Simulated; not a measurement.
With PBE+D3(BJ) (plane waves, PAW), Hg in the bcc (W type) structure (Im-3m) relaxes to a = 3.696 Å. Hg has 8 nearest neighbours from 3.20 Å (cubic).

Electronic character: metallic (no gap).

The workflow started from a Materials Project entry (that database holds measured and hypothetical structures alike); the Crystallography Open Database copy checked does not list it. It is not the usual solid phase (space group No. 166). The cell was relaxed with PBE+D3(BJ) under the symmetry of its start; whether a distortion lowers the energy is not shown. The substance is a gas or liquid at ambient conditions. The pairwise dispersion correction was not fitted to metals. Scalar-relativistic: spin–orbit coupling is off unless named, which matters more the heavier the elements.

Potentials: the later of the program's two PAW sets.
